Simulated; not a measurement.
The relaxed structure here is a generated cell of SiMo2: the first start was made by placing the elements on the sites of a structure type, and the end was not matched to a known phase here, so it may be hypothetical.

The end point of a relaxation of SiMo₂. Space group P6₂22 (No. 180). These are r2SCAN (plane waves to 500 eV, PAW, scalar-relativistic) values and carry that method's errors.

```cif
data_Mo6Si3
_chemical_formula_sum 'Si3 Mo6'
_space_group_name_H-M_alt 'P6222'
_space_group_IT_number 180
_space_group_name_Hall 'P 62 2 (0 0 4)'
_cell_length_a 6.21495
_cell_length_b 6.21495
_cell_length_c 7.07783
_cell_angle_alpha 90.000
_cell_angle_beta 90.000
_cell_angle_gamma 120.000
loop_
_atom_site_label
_atom_site_type_symbol
_atom_site_symmetry_multiplicity
_atom_site_Wyckoff_symbol
_atom_site_fract_x
_atom_site_fract_y
_atom_site_fract_z
_atom_site_occupancy
Si1 Si 3 d 0.50000 0.00000 0.50000 1
Mo1 Mo 6 i 0.10570 0.21140 0.00000 1
```

- Volume per atom: 26.31 Å³
- Density: 4.63 g/cm³
- Band gap: no gap (metallic)
- Density of states at the Fermi level: about 1.0 states/eV/atom (0.05 eV Fermi–Dirac broadening, 9×9×7 k-mesh)
- Shortest distances: Mo–Mo 2.28 Å; Mo–Si 2.49 Å
- k-mesh: 9×9×7

Band energies at high-symmetry points (eV from the Fermi level; labels of this space group; no spin-orbit coupling), from −5 eV up to 1.3 eV:

| point | energies |
|---|---|
| Γ | -3.61 -3.61 -3.58 -3.58 -3.27 -3.07 -2.70 -2.70 -2.70 -2.70 -2.21 -1.73 -1.51 -1.36 -1.15 -1.15 -0.97 -0.44 -0.44 -0.33 0.02 0.58 0.58 0.68 0.68 |
| M | -4.72 -4.28 -3.81 -3.42 -2.98 -2.92 -2.90 -2.50 -2.04 -1.96 -1.91 -1.58 -1.30 -1.29 -1.28 -1.22 -1.07 -0.73 -0.65 -0.55 -0.37 -0.04 0.41 1.19 |
| K | -4.63 -4.29 -4.29 -2.99 -2.99 -2.94 -2.94 -2.43 -2.02 -1.94 -1.94 -1.73 -1.45 -1.27 -1.27 -1.04 -0.67 -0.66 -0.65 -0.65 -0.46 -0.46 0.54 1.17 1.17 |
| A | -4.54 -3.44 -3.44 -3.26 -3.15 -3.13 -3.13 -2.51 -2.51 -2.32 -1.69 -1.69 -1.46 -1.46 -1.39 -1.27 -1.27 -0.40 -0.40 -0.30 -0.30 0.28 0.44 0.72 |
| L | -4.41 -3.88 -3.85 -3.29 -3.28 -2.85 -2.83 -2.72 -2.62 -2.56 -2.34 -1.91 -1.66 -1.32 -1.19 -1.14 -0.81 -0.78 -0.64 0.00 0.04 0.15 1.07 1.10 |
| H | -4.53 -3.73 -3.73 -3.15 -3.15 -3.15 -2.79 -2.76 -2.76 -2.65 -2.26 -2.26 -1.92 -1.33 -1.33 -0.63 -0.63 -0.49 -0.36 -0.18 -0.18 0.16 0.16 |

The run was done without spin polarisation, so magnetic states were not tried.

The run could not lose the symmetry of its start, so the end can be a saddle point.
